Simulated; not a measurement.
Input:

Input:
```yaml
crystal:
  lattice:
    - [6.449970278, 0.0, 0.0]
    - [0.0, 3.8802187994, 0.0]
    - [0.0, 0.0, 7.3157620166]
  atoms:
    - { symbol: Zr, position: [0.5212269798, 0.75, 0.3178697863] }
    - { symbol: Zr, position: [0.4787730202, 0.25, 0.6821302137] }
    - { symbol: Zr, position: [0.9787730202, 0.25, 0.8178697863] }
    - { symbol: Zr, position: [0.0212269798, 0.75, 0.1821302137] }
    - { symbol: P, position: [0.7241395201, 0.25, 0.1204603185] }
    - { symbol: P, position: [0.2758604799, 0.75, 0.8795396815] }
    - { symbol: P, position: [0.7758604799, 0.75, 0.6204603185] }
    - { symbol: P, position: [0.2241395201, 0.25, 0.3795396815] }
    - { symbol: Ru, position: [0.3494686873, 0.25, 0.0609595385] }
    - { symbol: Ru, position: [0.6505313127, 0.75, 0.9390404615] }
    - { symbol: Ru, position: [0.1505313127, 0.75, 0.5609595385] }
    - { symbol: Ru, position: [0.8494686873, 0.25, 0.4390404615] }
kpoints:
  mp_grid: { grid: [7, 11, 6] }
  band_path:
    path:
      - [[0.0, 0.0, 0.0], [0.5, 0.0, 0.0], [0.5, 0.5, 0.0], [0.0, 0.5, 0.0], [0.0, 0.0, 0.0], [0.0, 0.0, 0.5], [0.5, 0.0, 0.5], [0.5, 0.5, 0.5], [0.0, 0.5, 0.5], [0.0, 0.0, 0.5]]  # Γ-X-S-Y-Γ-Z-U-R-T-Z
      - [[0.5, 0.0, 0.0], [0.5, 0.0, 0.5]]  # X-U
      - [[0.0, 0.5, 0.0], [0.0, 0.5, 0.5]]  # Y-T
      - [[0.5, 0.5, 0.0], [0.5, 0.5, 0.5]]  # S-R
    npoints: 9
hamiltonian:
  xc: r2scan
  pseudopotentials: { kind: paw }
scf:
  n_extra_bands: 24
  convergence: { dr2_threshold: 0.0000000001 }
  occupations: { method: gaussian, width: 0.05 }
checkpoint: { write: metal.run }
output:
  forces: true
  stress: true
  eigenvalues: true
  cutoff_correction: 700 eV
  dos:
    e_range: [-15.0, 12.0]
    de: 0.05
    nscf_kmesh: { grid: [10, 16, 9] }
    projected: { site_lists: { cell: [P, Ru, Zr] } }
```

Output (shortened):

```
Pseudopotential: Zr, paw, valence charge 12
Pseudopotential: P, paw, valence charge 5
Pseudopotential: Ru, paw, valence charge 16
Functional definition: r2SCAN
Crystal: 12 atoms, lattice volume = 183.094 Å³
Basis set: ecut = 500 eV, 4647 PW (Γ), exchange–correlation on 192×120×216 points (64 copies of the dense FFT grid, shifted against one another)
Bands: 90, of which v1, the nominal top of the filled ones, is band 66 counted from 1 (65 counted from 0)
Symmetry: 8 space group operations
Space group: Pnma (ITA 62), of the structure as read, at distance tolerance 5.7e-5 Å
k-points: 96 of 462
SCF iter   1: F=—  HF=-43394.033778 eV  |F-HF|=—  |Δ(HF+E_count)|=         —  Δρ=1.01e-2  dr2=2.88e-1  dr2_τ=1.29e-1  ethr=1.77e-3  ⟨swp⟩=6.0  Hψ=32500  notcnv=0  defer=261
preconditioner: auto → Kerker (q_TF=auto, 2.583 Å⁻¹)
SCF iter   2: F=—  HF=-43394.248851 eV  |F-HF|=—  |Δ(HF+E_count)|=   2.15e-1  Δρ=5.78e-3  dr2=3.67e-2  dr2_τ=9.07e-3  ethr=2.18e-4  ⟨swp⟩=2.6  Hψ=15484  notcnv=0  defer=1667
SCF iter   3: F=—  HF=-43394.254279 eV  |F-HF|=—  |Δ(HF+E_count)|=   5.43e-3  Δρ=2.49e-3  dr2=1.25e-2  dr2_τ=8.16e-4  ethr=2.78e-5  ⟨swp⟩=2.8  Hψ=12903  notcnv=0  defer=1667
SCF iter   4: F=—  HF=-43394.255435 eV  |F-HF|=—  |Δ(HF+E_count)|=   1.16e-3  Δρ=5.64e-4  dr2=4.28e-4  dr2_τ=4.95e-5  ethr=9.46e-6  ⟨swp⟩=2.2  Hψ=10117  notcnv=0  defer=1667
SCF iter   5: F=—  HF=-43394.255663 eV  |F-HF|=—  |Δ(HF+E_count)|=   2.28e-4  Δρ=2.63e-4  dr2=2.64e-4  dr2_τ=1.73e-5  ethr=3.25e-7  ⟨swp⟩=2.0  Hψ=11387  notcnv=0  defer=1667
SCF iter   6: F=—  HF=-43394.255694 eV  |F-HF|=—  |Δ(HF+E_count)|=   3.08e-5  Δρ=7.80e-5  dr2=2.09e-5  dr2_τ=3.77e-7  ethr=2.00e-7  ⟨swp⟩=2.0  Hψ=8625  notcnv=0  defer=1667
SCF iter   7: F=—  HF=-43394.255707 eV  |F-HF|=—  |Δ(HF+E_count)|=   1.35e-5  Δρ=1.52e-5  dr2=4.71e-7  dr2_τ=2.18e-8  ethr=1.58e-8  ⟨swp⟩=2.0  Hψ=10254  notcnv=0  defer=1667
SCF iter   8: F=—  HF=-43394.255952 eV  |F-HF|=—  |Δ(HF+E_count)|=   2.45e-4  Δρ=3.11e-6  dr2=1.93e-8  dr2_τ=2.51e-9  ethr=3.57e-10  ⟨swp⟩=2.0  Hψ=13351  notcnv=0  defer=1667
SCF iter  11: F=-43394.255952 eV  HF=-43394.255952 eV  |F-HF|=1.46e-11  |Δ(HF+E_count)|=    0.00e0  Δρ=6.87e-8  dr2=9.67e-12  dr2_τ=6.53e-13  ethr=1.00e-12  ⟨swp⟩=10.1  Hψ=38327  notcnv=0
SCF 1 converged in 11 iterations: F = -43394.255952 eV  dr2 = 9.67e-12
NSCF: frozen V_eff on 112 k-points
NSCF: frozen V_eff on 270 k-points
SCF converged after 11 iterations
Free energy (F): -43394.255952 eV
Harris-Foulkes:  -43394.255952 eV  (|F-HF|=1.46e-11)
Internal energy: -43394.246596 eV  (E = F + TS)
E sigma→0 (E₀):  -43394.251274 eV
Entropy (-TS):   -0.009356 eV (-0.780 meV/atom)
Estimated correction to a cutoff of 700 eV: -0.022791 eV
Fermi energy:    17.879647 eV
--- Per-component energies (eV) ---
  E_band       = -666.274998
  E_kinetic    = 3703.253926
  E_local      = -9145.244583  (includes V_loc(G=0)·N_el)
  E_nonlocal   = 1817.066852
  E_hartree    = 3144.309717
  E_xc         = -1609.879679
  E_vxc        = -2197.482576  (∫ρ·V_xc dr)
  E_paw        = -28104.070757  (= ΣΔE_a)
  E_vpaw       = -1270.794549  (= ΣTr[D̂ρ^β])
  E_aug_tail   = 0.000398  (compensation charges beyond the density's cutoff)
  E_vtau       = 138.306204  (kinetic-family band-sum trace: ∫τ·v_τ [+ j·A + Jᵃ·Aᵃ] dr)
  E_ewald      = -13197.416312
  E_core_change = -2.266158  (= ΣΔE_core)
  E_smearing   = -0.009356  (= −TS)
  E_closure    = 0.000000  (closes the sum)
  Σ components = -43394.255952   (vs F -43394.255952, Δ=0.00e0)
  [band-id]    e_kinetic+e_local+e_nonlocal+2·e_hartree+e_vxc+e_vpaw+e_augmentation_tail+e_vtau = -666.274894   (vs E_band -666.274998, Δ=1.03e-4)
--- Forces (eV/Å), atoms counted from 1 ---
  atom   1  Zr     0.00057584     0.00000000     0.00208099
  atom   2  Zr    -0.00057584     0.00000000    -0.00208099
  atom   3  Zr    -0.00057584     0.00000000     0.00208099
  atom   4  Zr     0.00057584     0.00000000    -0.00208099
  atom   5  P     -0.00372664     0.00000000    -0.00689207
  atom   6  P      0.00372664     0.00000000     0.00689207
  atom   7  P      0.00372664     0.00000000    -0.00689207
  atom   8  P     -0.00372664     0.00000000     0.00689207
  atom   9  Ru     0.00375959     0.00000000    -0.00272726
  atom  10  Ru    -0.00375959     0.00000000     0.00272726
  atom  11  Ru    -0.00375959     0.00000000    -0.00272726
  atom  12  Ru     0.00375959     0.00000000     0.00272726
  max |Σ_I F_I| component: 4.99e-18 eV/Å
--- Stress (GPa, compression-positive) ---
        0.002121       0.000000       0.000000
        0.000000       0.004015       0.000000
        0.000000       0.000000       0.001054
  P = ⅓ Tr σ = 0.0024 GPa (0.024 kbar)
--- Band table (eV; the first three rows and the last of 96) ---
  k-point 0: bands = ["-56.7609", "-56.7607", "-56.7335", "-56.7335", "-32.7262", "-32.7002", "-32.6939", "-32.6636", "-26.1166", "-26.1147", "-26.1122", "-26.1092", "-26.0614", "-26.0558", "-26.0525", "-26.0503", "-25.9349", "-25.9327", "-25.9277", …
  k-point 1: bands = ["-56.7609", "-56.7607", "-56.7335", "-56.7335", "-32.7255", "-32.7062", "-32.6876", "-32.6646", "-26.1165", "-26.1149", "-26.1120", "-26.1094", "-26.0610", "-26.0562", "-26.0524", "-26.0505", "-25.9347", "-25.9328", "-25.9277", …
  k-point 2: bands = ["-56.7608", "-56.7607", "-56.7335", "-56.7335", "-32.7233", "-32.7135", "-32.6795", "-32.6676", "-26.1163", "-26.1154", "-26.1113", "-26.1099", "-26.0600", "-26.0572", "-26.0520", "-26.0509", "-25.9343", "-25.9332", "-25.9276", …
  k-point 95: bands = ["-56.7487", "-56.7487", "-56.7448", "-56.7448", "-32.6953", "-32.6953", "-32.6868", "-32.6868", "-26.1168", "-26.1168", "-26.1160", "-26.1160", "-26.0762", "-26.0762", "-26.0739", "-26.0739", "-25.9208", "-25.9208", "-25.9195", …
```

Cost: very roughly 7 core-minutes on shared cores.

The workflow started from a Materials Project entry (that database holds measured and hypothetical structures alike); the Crystallography Open Database copy checked does not list it. Its standing as an ambient phase is unchecked. The r²SCAN relaxation kept the symmetry of its start; its stability against distortions is not shown here. No spin polarisation was allowed. Scalar-relativistic: spin–orbit coupling is off unless named, which matters more the heavier the elements.

Potentials: the later of the program's two PAW sets.

The program is a plane-wave DFT code.
